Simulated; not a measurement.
A plane-wave DFT run (scalar-relativistic PAW potentials unless the input names others): input and command.

```yaml
crystal:
  lattice:
    - [1.6178939054, 0.9341016795, 5.5264680822]
    - [-1.630801769, 0.9491805324, 5.5276305488]
    - [0.0066047378, -1.8868839982, 5.5276245873]
  atoms:
    - { symbol: Mg, position: [0.1777998396, 0.2386724195, 0.2386724195] }
    - { symbol: Mg, position: [0.8222001604, 0.7613275805, 0.7613275805] }
    - { symbol: "N", position: [0.5, 0.5, 0.5] }
    - { symbol: Cl, position: [0.0, 0.0, 0.0] }
basis:
  ecutwfc: 420
kpoints:
  mp_grid: { grid: [9, 9, 9] }
hamiltonian:
  xc: pbesol
scf:
  occupations: { method: gaussian, width: 0.02 }
  max_iter: 1
output:
  forces: true
  eigenvalues: true
  stress: true
```

```bash
dft run input.yaml --threads 1 --pin off --max-ram 1331MiB --backend cpu --events-out ev --progress --plain --runs-dir out
```

Abridged log:
```
Warning: crystal.lattice misses the space group found at crystal.symmetry.tolerance 1.0e-5 in a digit that the deck types, which is why this is a warning: making the lattice exact moves one of its numbers by a whole unit of that number's last typed decimal, or more. ...
Basis set: ecut = 420 eV, 1019 PW (Γ), FFT grids on a1−a3, −a1+a2, a1, exchange–correlation on 48×48×80 points (8 copies of the dense FFT grid, shifted against one another)
Bands: 20, of which v1, the nominal top of the filled ones, is band 16 counted from 1 (15 counted from 0)
Symmetry: 4 space group operations
k-points: 205 of 729
SCF iter   1: F=—  HF=-5267.694311 eV  |F-HF|=—  |Δ(HF+E_count)|=         —  Δρ=7.60e-3  dr2=3.15e-2  ethr=1.77e-3  ⟨swp⟩=4.4  Hψ=40462  notcnv=0
```

Task: Find the fault.

Result: The fault is too few SCF iterations (scf.max_iter: not typed → 1, the first being the value of the sound run). Setting it back cures it. The log, from which this was withheld above, says: «Error: did not converge after 1 iterations: dr2 = 3.15e-2 (threshold 1.00e-7), under the density mixer `msr1`, which `scf.mixing.algorithm: auto` chose by the deck's other keys (type `scf.mixing.algorithm: msr1` to keep it); raise `scf.max_iter`, which need not help a stalled SCF, or adjust the mixing (`scf.mixing`) or, under a smearing, its width (`scf.occupations.width` …» The run stopped without converging. A reference run from the same start on usual settings converged with pressure 13.34 GPa, largest force 2.869 eV/Å, gap on the mesh 3.63 eV.

Run times: of two timed runs behind this (inputs of 4 atoms; 1 unconverged or failed), the shorter lasted 7.5 s of wall time and the longer 17 s, on one thread (processor not recorded). The program was a development build.
